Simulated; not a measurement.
SiRu:
```xyz
8
Lattice="4.7365 0.0000 0.0000 0.0000 4.7365 0.0000 0.0000 0.0000 4.7365" Properties=species:S:1:pos:R:3 pbc="T T T"
Si     0.7699     1.5983     3.1381
Si     1.5983     3.1381     0.7699
Si     3.1381     0.7699     1.5983
Si     3.9666     3.9666     3.9666
Ru     4.1254     2.9793     1.7571
Ru     2.9793     1.7571     4.1254
Ru     1.7571     4.1254     2.9793
Ru     0.6111     0.6111     0.6111
```

Relaxed with PBE. Special points in fractions of this cell's reciprocal vectors: Γ (0.000, 0.000, 0.000); X (0.000, 0.500, 0.000); M (0.500, 0.500, 0.000); R (0.500, 0.500, 0.500); X1 (0.500, 0.000, 0.000).

Problem. List the band energies nearest the valence-band maximum at these points for the unnamed program at the PBE level (PAW).

Solution. In eV from the valence-band maximum; about four levels below and three above (degenerate sets whole), none deeper than 8.9 eV; points with the same levels are listed once.

| k | below | above |
|---|---|---|
| Γ | -0.48 -0.48 -0.48 -0.30 -0.30 | 1.00 1.00 1.00 |
| X | -0.88 -0.88 -0.14 -0.14 | 0.29 0.29 2.25 2.25 |
| M | -1.64 -1.64 -0.83 -0.83 | 1.03 1.03 1.47 1.47 |
| R | -1.04 -1.04 -1.04 -1.04 | 0.69 0.69 0.69 0.69 |

Space group P2_13. Symmetry was held in the PBE relaxation. No spin polarisation was allowed. Scalar-relativistic: spin–orbit coupling is off unless named, which matters more the heavier the elements.

Potentials: the later of the program's two PAW sets.
